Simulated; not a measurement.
The relaxed structure here is a generated cell of Ir: the first start was made by placing the elements on the sites of a structure type, and the end was not matched to a known phase here, so it may be hypothetical. Known forms of Ir include space group No. 225.

The end point of a relaxation of Ir. Space group P4₃2₁2 (No. 96). The numbers are results of PBE (plane waves to 420 eV, PAW, scalar-relativistic), not measurements.

```xyz
12
Lattice="4.9436 0.0000 0.0000 0.0000 4.9436 0.0000 0.0000 0.0000 7.6206" Properties=species:S:1:pos:R:3 pbc="T T T"
Ir     0.6752     0.6752     3.8103
Ir     3.1471     1.7966     5.7154
Ir     1.7966     3.1471     1.9051
Ir     4.2684     4.2684     0.0000
Ir     0.6968     1.3498     6.4171
Ir     3.1686     1.1220     3.1086
Ir     1.7750     3.8216     6.9189
Ir     4.2468     3.5938     2.6068
Ir     3.5938     4.2468     5.0137
Ir     1.1220     3.1686     4.5120
Ir     3.8216     1.7750     0.7017
Ir     1.3498     0.6968     1.2034
```

- Volume per atom = 15.52 Å³
- Band gap = zero (metallic)
- Density of states at the Fermi level = about 0.87 states/eV/atom (0.05 eV Fermi–Dirac broadening, 8×8×5 k-mesh)
- Shortest distances = Ir–Ir 2.58 Å
- k-mesh = 8×8×5

Band energies at high-symmetry points (eV from the Fermi level; labels of this space group; no spin-orbit coupling), from −5 eV up to 2.3 eV:

```tsv
point	energies
Γ	-4.96 -4.96 -4.65 -4.65 -4.65 -4.46 -4.25 -4.19 -4.18 -4.05 -4.05 -3.92 -3.74 -3.42 -3.40 -3.12 -2.92 -2.92 -2.77 -2.77 -2.75 -2.62 -2.27 -2.27 -2.22 -2.21 -1.73 -1.73 -1.73 -1.44 -1.26 -1.20 -1.20 -0.96 -0.94 -0.94 -0.75 -0.37 -0.32 -0.32 0.16 0.31 0.31 0.39 0.41 0.45 0.93 1.03 1.03
X	-4.99 -4.99 -4.78 -4.78 -4.26 -4.26 -4.19 -4.19 -4.01 -4.01 -3.49 -3.49 -3.39 -3.39 -3.27 -3.27 -2.78 -2.78 -2.59 -2.59 -2.41 -2.41 -2.33 -2.33 -1.87 -1.87 -1.54 -1.54 -1.49 -1.49 -1.28 -1.28 -0.73 -0.73 -0.61 -0.61 -0.41 -0.41 0.22 0.22 0.58 0.58 0.62 0.62 0.86 0.86 1.04 1.04 1.74 1.74
M	-4.77 -4.77 -4.15 -4.15 -4.06 -4.06 -3.99 -3.99 -3.76 -3.76 -3.45 -3.45 -2.93 -2.93 -2.61 -2.61 -1.93 -1.93 -1.89 -1.89 -1.67 -1.67 -1.30 -1.30 -1.05 -1.05 -0.90 -0.90 -0.86 -0.86 -0.31 -0.31 -0.30 -0.30 0.01 0.01 0.43 0.43 0.62 0.62 0.93 0.93 1.44 1.44 1.90 1.90 2.16 2.16
Z	-4.99 -4.99 -4.85 -4.85 -4.38 -4.38 -3.90 -3.90 -3.84 -3.84 -3.69 -3.69 -3.43 -3.43 -3.09 -3.09 -2.80 -2.80 -2.71 -2.71 -2.58 -2.58 -2.46 -2.46 -2.16 -2.16 -2.05 -2.05 -1.80 -1.80 -1.16 -1.16 -1.00 -1.00 -0.61 -0.61 -0.21 -0.21 -0.11 -0.11 0.26 0.26 0.43 0.43 1.28 1.28 2.16 2.16
R	-4.74 -4.74 -4.39 -4.39 -4.20 -4.20 -4.02 -4.02 -3.83 -3.83 -3.65 -3.65 -3.01 -3.01 -2.91 -2.91 -2.68 -2.68 -2.29 -2.29 -2.24 -2.24 -2.09 -2.09 -1.91 -1.91 -1.18 -1.18 -1.03 -1.03 -0.67 -0.67 -0.52 -0.52 -0.37 -0.37 0.12 0.12 0.56 0.56 0.75 0.75 1.00 1.00 1.12 1.12
A	-4.73 -4.73 -4.73 -4.73 -3.87 -3.87 -3.87 -3.87 -3.30 -3.30 -3.30 -3.30 -2.87 -2.87 -2.87 -2.87 -2.41 -2.41 -2.41 -2.41 -1.59 -1.59 -1.59 -1.59 -0.99 -0.99 -0.99 -0.99 -0.69 -0.69 -0.69 -0.69 0.18 0.18 0.18 0.18 0.77 0.77 0.77 0.77 0.96 0.96 0.96 0.96 1.60 1.60 1.60 1.60
```

No spin polarisation in the result.

The run could not lose the symmetry of its start: the end is stationary, and may be a saddle point rather than a minimum.
